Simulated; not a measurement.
In plane-wave PAW PBE, In2Au in the fluorite or antifluorite type structure (Fm-3m) relaxes to a = 6.691 Å. Au has 8 nearest neighbours from 2.90 Å (cubic). Against the elements it lies at -243 meV/atom, with no fitted shifts.

Electronic character: metallic (no gap).

The bulk modulus is 52.3 GPa.

The workflow started from an entry of the Crystallography Open Database (COD). Its standing as an ambient phase is unchecked. Symmetry was held in the PBE relaxation; whether a distortion lowers the energy is not shown. The references are the lowest solids computed at this level, not always the standard phases. Spin–orbit coupling is left out wherever it is not named.

Potentials: the later of the program's two PAW sets.
